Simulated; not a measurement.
A run. Input:

Input:
```yaml
crystal:
  lattice:
    - [0.0, 3.67171, 3.67171]
    - [3.67171, 0.0, 3.67171]
    - [3.67171, 3.67171, 0.0]
  atoms:
    - { symbol: Al, position: [0.75, 0.75, 0.75] }
    - { symbol: Al, position: [0.5, 0.5, 0.5] }
    - { symbol: Al, position: [0.125, 0.625, 0.125] }
    - { symbol: Al, position: [0.125, 0.125, 0.125] }
    - { symbol: Al, position: [0.625, 0.125, 0.125] }
    - { symbol: Al, position: [0.125, 0.125, 0.625] }
kpoints:
  mp_grid: { grid: [8, 8, 8] }
hamiltonian:
  xc: r2scan
  pseudopotentials: { paw: { folder: ./paw }, kind: paw }
scf:
  occupations: { method: gaussian, width: 0.1 }
relax:
  f_tol: 0.02
  max_steps: 150
  cell: {}
output: { eigenvalues: true }
```

Output (shortened):

```
Pseudopotential: Al, paw, valence charge 3
Functional definition: r2SCAN
Crystal: 6 atoms, lattice volume = 99.000 Å³
Basis set: ecut = 500 eV, 2565 PW (Γ), exchange–correlation on 160×160×160 points (64 copies of the dense FFT grid, shifted against one another)
Bands: 15, of which v1, the nominal top of the filled ones, is band 9 counted from 1 (8 counted from 0)
Symmetry: 48 space group operations
Space group: Fd-3m (ITA 227), of the structure as read, at distance tolerance 4.6e-5 Å
k-points: 29 of 512
SCF iter   1: F=—  HF=-3241.489002 eV  |F-HF|=—  |Δ(HF+E_count)|=         —  Δρ=2.94e-2  dr2=1.39e0  dr2_τ=3.04e-2  ethr=3.10e-3  ⟨swp⟩=6.5  Hψ=2788  notcnv=0
preconditioner: auto → Kerker (q_TF=auto, 2.054 Å⁻¹)
SCF iter   2: F=—  HF=-3241.446302 eV  |F-HF|=—  |Δ(HF+E_count)|=   4.27e-2  Δρ=1.95e-2  dr2=5.47e-1  dr2_τ=1.12e-3  ethr=3.10e-3  ⟨swp⟩=2.0  Hψ=801  notcnv=0  defer=30
SCF iter   3: F=—  HF=-3241.358055 eV  |F-HF|=—  |Δ(HF+E_count)|=   8.82e-2  Δρ=2.19e-3  dr2=7.36e-3  dr2_τ=7.42e-5  ethr=3.04e-3  ⟨swp⟩=7.5  Hψ=4933  notcnv=0  defer=19
automatic band count: the SCF goes on with 21 bands, as 15 were too few: the levels above may hold too much charge
SCF iter   4: F=—  HF=-3241.355247 eV  |F-HF|=—  |Δ(HF+E_count)|=   2.81e-3  Δρ=6.31e-4  dr2=4.52e-4  dr2_τ=3.31e-6  ethr=4.09e-5  ⟨swp⟩=2.0  Hψ=1058  notcnv=0  defer=39
SCF iter   5: F=—  HF=-3241.355097 eV  |F-HF|=—  |Δ(HF+E_count)|=   1.50e-4  Δρ=5.76e-5  dr2=4.78e-6  dr2_τ=2.28e-8  ethr=2.51e-6  ⟨swp⟩=1.0  Hψ=468  notcnv=0  defer=39
SCF iter   6: F=—  HF=-3241.355097 eV  |F-HF|=—  |Δ(HF+E_count)|=   4.44e-7  Δρ=1.18e-5  dr2=1.52e-7  dr2_τ=1.12e-9  ethr=2.66e-8  ⟨swp⟩=2.5  Hψ=734  notcnv=0  defer=39
SCF iter   7: F=-3241.355097 eV  HF=-3241.355097 eV  |F-HF|=4.07e-10  |Δ(HF+E_count)|=   3.30e-8  Δρ=1.10e-6  dr2=1.42e-9  dr2_τ=2.68e-11  ethr=5.56e-10  ⟨swp⟩=9.1  Hψ=2926  notcnv=0
SCF 1 converged in 7 iterations: F = -3241.355097 eV  dr2 = 1.42e-9
relax step   1: F+E_penalty+E_count = -3241.35509721 eV  Δ(F+E_penalty+E_count) = +0.000e0 eV  max|allowed force component| = 2.409e-18 eV/Å  Δτ_max = 0.0000 Å  P = +1.089 GPa  Ω = 99.000 Å³  (7 SCF iters, dr2 threshold 1.00e-7 eV, accepted)
Crystal: 6 atoms, lattice volume = 100.220 Å³
Basis set: ecut = 500 eV, 2637 PW (Γ), exchange–correlation on 160×160×160 points (64 copies of the dense FFT grid, shifted against one another)
Bands: 21, of which v1, the nominal top of the filled ones, is band 9 counted from 1 (8 counted from 0)
iter 1 solved again at ethr=2.82e-6 eV; its pass at ethr=3.10e-3 eV (dr2=5.08e-4 eV) is discarded
SCF iter   1: F=—  HF=-3241.359775 eV  |F-HF|=—  |Δ(HF+E_count)|=         —  Δρ=4.69e-4  dr2=5.38e-4  dr2_τ=7.20e-5  ethr=2.82e-6  ⟨swp⟩=2.8  Hψ=3446  notcnv=0
preconditioner: auto → Kerker (q_TF=auto, 2.049 Å⁻¹)
SCF iter   2: F=—  HF=-3241.359550 eV  |F-HF|=—  |Δ(HF+E_count)|=   2.26e-4  Δρ=2.97e-4  dr2=1.71e-4  dr2_τ=3.55e-7  ethr=2.82e-6  ⟨swp⟩=2.0  Hψ=876  notcnv=0
SCF iter   3: F=—  HF=-3241.359486 eV  |F-HF|=—  |Δ(HF+E_count)|=   6.33e-5  Δρ=4.45e-5  dr2=2.82e-6  dr2_τ=4.26e-8  ethr=9.50e-7  ⟨swp⟩=1.8  Hψ=740  notcnv=0
SCF iter   4: F=-3241.359485 eV  HF=-3241.359485 eV  |F-HF|=2.43e-8  |Δ(HF+E_count)|=   8.57e-7  Δρ=7.65e-6  dr2=6.11e-8  dr2_τ=1.61e-9  ethr=3.33e-9  ⟨swp⟩=7.0  Hψ=3119  notcnv=0
SCF 2 converged in 4 iterations: F = -3241.359485 eV  dr2 = 6.11e-8
relax step   2: F+E_penalty+E_count = -3241.35948541 eV  Δ(F+E_penalty+E_count) = -4.388e-3 eV  max|allowed force component| = 1.523e-17 eV/Å  Δτ_max = 0.0000 Å  P = +0.088 GPa  Ω = 100.220 Å³  energy of the carried Pulay correction = -4.831e-5 eV  (4 SCF …
Crystal: 6 atoms, lattice volume = 100.329 Å³
iter 1 solved again at ethr=2.14e-8 eV; its pass at ethr=3.10e-3 eV (dr2=3.85e-6 eV) is discarded
SCF iter   1: F=—  HF=-3241.359514 eV  |F-HF|=—  |Δ(HF+E_count)|=         —  Δρ=4.28e-5  dr2=4.06e-6  dr2_τ=5.66e-7  ethr=2.14e-8  ⟨swp⟩=2.8  Hψ=3225  notcnv=0
preconditioner: auto → Kerker (q_TF=auto, 2.049 Å⁻¹)
SCF iter   2: F=—  HF=-3241.359513 eV  |F-HF|=—  |Δ(HF+E_count)|=   1.72e-6  Δρ=2.78e-5  dr2=1.35e-6  dr2_τ=4.95e-9  ethr=2.14e-8  ⟨swp⟩=2.0  Hψ=875  notcnv=0
SCF iter   3: F=—  HF=-3241.359512 eV  |F-HF|=—  |Δ(HF+E_count)|=   5.21e-7  Δρ=4.17e-6  dr2=2.15e-8  dr2_τ=4.34e-10  ethr=7.52e-9  ⟨swp⟩=1.4  Hψ=684  notcnv=0
SCF iter   4: F=-3241.359512 eV  HF=-3241.359512 eV  |F-HF|=2.68e-10  |Δ(HF+E_count)|=   5.87e-9  Δρ=7.03e-7  dr2=6.04e-10  dr2_τ=1.33e-11  ethr=1.08e-10  ⟨swp⟩=4.6  Hψ=1607  notcnv=0
SCF 3 converged in 4 iterations: F = -3241.359512 eV  dr2 = 6.04e-10
relax step   3: F+E_penalty+E_count = -3241.35951211 eV  Δ(F+E_penalty+E_count) = -2.670e-5 eV  max|allowed force component| = 1.715e-17 eV/Å  Δτ_max = 0.0000 Å  P = +0.003 GPa  Ω = 100.329 Å³  energy of the carried Pulay correction = -5.257e-5 eV  (4 SCF …
Crystal: 6 atoms, lattice volume = 100.329 Å³
iter 1 solved again at ethr=1.16e-7 eV; its pass at ethr=3.10e-3 eV (dr2=2.10e-5 eV) is discarded
SCF iter   1: F=—  HF=-3241.359565 eV  |F-HF|=—  |Δ(HF+E_count)|=         —  Δρ=4.14e-6  dr2=1.54e-9  dr2_τ=2.33e-9  ethr=1.16e-7  ⟨swp⟩=3.0  Hψ=5680  notcnv=0  defer=1
preconditioner: auto → Kerker (q_TF=auto, 2.049 Å⁻¹)
SCF iter   2: F=—  HF=-3241.359565 eV  |F-HF|=—  |Δ(HF+E_count)|=   4.05e-9  Δρ=2.18e-6  dr2=6.03e-10  dr2_τ=1.57e-10  ethr=8.55e-12  ⟨swp⟩=2.5  Hψ=929  notcnv=0
SCF iter   3: F=-3241.359565 eV  HF=-3241.359565 eV  |F-HF|=2.27e-12  |Δ(HF+E_count)|=   1.01e-8  Δρ=1.21e-7  dr2=1.26e-11  dr2_τ=6.71e-13  ethr=1.00e-12  ⟨swp⟩=4.4  Hψ=2643  notcnv=0
SCF 4 converged in 3 iterations: F = -3241.359565 eV  dr2 = 1.26e-11
relax step   4: F+E_penalty+E_count = -3241.35956467 eV  Δ(F+E_penalty+E_count) = -5.256e-5 eV  max|allowed force component| = 1.947e-17 eV/Å  Δτ_max = 0.0000 Å  P = +0.002 GPa  Ω = 100.329 Å³  stress off target by 2.16e-3 GPa  SCF on the basis re-selected at …
basis re-selected at this cell: Δ(F+E_penalty+E_count) = -5.256e-5 eV, ΔP =  0.000 GPa vs the last step
the relaxation is at rest under the 48 symmetry operations that the run kept from its start: a minimum is not shown …
SCF converged after 3 iterations
Stability not checked: this state was not tested for a lower state beside it, because too few of the mixer's solves of this state at the end of the SCF gave a …
Free energy (F): -3241.359565 eV
Harris-Foulkes:  -3241.359565 eV  (|F-HF|=2.27e-12)
Internal energy: -3241.345434 eV  (E = F + TS)
E sigma→0 (E₀):  -3241.352499 eV
Entropy (-TS):   -0.014131 eV (-2.355 meV/atom)
Fermi energy:    7.855673 eV
--- Per-component energies (eV) ---
  E_band       = 55.576070
  E_kinetic    = 136.543503
  E_local      = 55.219949  (includes V_loc(G=0)·N_el)
  E_nonlocal   = 57.042465
  E_hartree    = 3.375475
  E_xc         = -209.524502
  E_vxc        = -187.696506  (∫ρ·V_xc dr)
  E_paw        = -2849.271525  (= ΣΔE_a)
  E_vpaw       = -19.755475  (= ΣTr[D̂ρ^β])
  E_aug_tail   = 0.000004  (compensation charges beyond the density's cutoff)
  E_vtau       = 7.471186  (kinetic-family band-sum trace: ∫τ·v_τ [+ j·A + Jᵃ·Aᵃ] dr)
  E_ewald      = -434.370155
  E_core_change = -0.360649  (= ΣΔE_core)
  E_smearing   = -0.014131  (= −TS)
  E_closure    = 0.000000  (closes the sum)
  Σ components = -3241.359565   (vs F -3241.359565, Δ=0.00e0)
  [band-id]    e_kinetic+e_local+e_nonlocal+2·e_hartree+e_vxc+e_vpaw+e_augmentation_tail+e_vtau = 55.576076   (vs E_band 55.576070, Δ=5.86e-6)
--- Forces (eV/Å), atoms counted from 1 ---
  atom   1  Al     0.00000000     0.00000000     0.00000000
  atom   2  Al     0.00000000     0.00000000     0.00000000
  atom   3  Al     0.00000000     0.00000000     0.00000000
  atom   4  Al     0.00000000     0.00000000     0.00000000
  atom   5  Al     0.00000000     0.00000000     0.00000000
  atom   6  Al     0.00000000     0.00000000     0.00000000
  max |Σ_I F_I| component: 1.16e-18 eV/Å
--- Stress (GPa, compression-positive) ---
        0.002163       0.000000       0.000000
        0.000000       0.002163       0.000000
        0.000000       0.000000       0.002163
  P = ⅓ Tr σ = 0.0022 GPa (0.022 kbar)
--- Band table (eV; the first three rows and the last of 29) ---
  k-point 0: bands = ["-4.0431", "2.7929", "4.2212", "4.2212", "4.2212", "4.5091", "5.0728", "5.0728", "5.0728", "7.2012", "7.2012", "7.5318", "7.5318", "7.5318", "7.8869", "16.7689", "16.7689", "16.7689", "16.9988", "16.9988", "17.9752"]
  k-point 1: bands = ["-3.9105", "2.2005", "3.0981", "3.9666", "3.9666", "4.9801", "5.5729", "5.5729", "6.1297", "6.1297", "6.3707", "6.9503", "8.8515", "8.8515", "9.1249", "15.1572", "15.3623", "15.3623", "17.3105", "17.3105", "18.5090"]
  k-point 2: bands = ["-3.5155", "0.7214", "2.6963", "3.7200", "3.7200", "5.0809", "5.1334", "5.1334", "6.5312", "6.5908", "6.5908", "8.9785", "10.5293", "10.5293", "10.8067", "13.1351", "13.3582", "13.3582", "17.6352", "17.6352", "18.5415"]
  k-point 28: bands = ["-0.9694", "-0.9694", "0.0748", "0.0748", "4.6906", "4.6906", "5.5862", "5.5862", "9.8319", "9.8319", "10.6850", "10.6850", "10.8372", "10.8372", "11.4322", "11.4322", "15.1134", "15.1134", "15.4764", "15.4764", "15.6358"]
--- Relaxed structure (3 steps of the walk, 3 accepted, 1 SCFs on fresh bases) ---
  F+E_penalty+E_count = -3241.35956467 eV   max|allowed force component| = 1.947e-17 eV/Å   (the final SCF, on the basis selected at the relaxed cell)
  cell:  # Å, volume = 100.3292 Å³
    - [0.0, 3.6880699339380763, 3.6880699339380763]
    - [3.6880699339380763, 0.0, 3.6880699339380763]
    - [3.6880699339380763, 3.6880699339380763, 0.0]
  atoms:
    - { symbol: Al, position: [0.75, 0.75, 0.75] }
    - { symbol: Al, position: [0.5, 0.5, 0.5] }
    - { symbol: Al, position: [0.125, 0.6250000000000001, 0.12499999999999994] }
    - { symbol: Al, position: [0.125, 0.125, 0.125] }
    - { symbol: Al, position: [0.6250000000000001, 0.125, 0.12499999999999994] }
    - { symbol: Al, position: [0.125, 0.125, 0.6250000000000001] }
```

Cost: very roughly 30 core-seconds on shared cores.

The start of the workflow was typed in or built on a structure type; neither database checked (COD, Materials Project) lists it. It is not the phase usual at ambient conditions (space group No. 225). Symmetry was held in the r²SCAN relaxation; whether a distortion lowers the energy is not shown.

Potentials: the earlier of the program's two PAW sets. The files were generated under PBE; for other functionals the program regenerates the frozen cores, and for LDA and PBEsol the local potential too.

The program is a plane-wave DFT code.
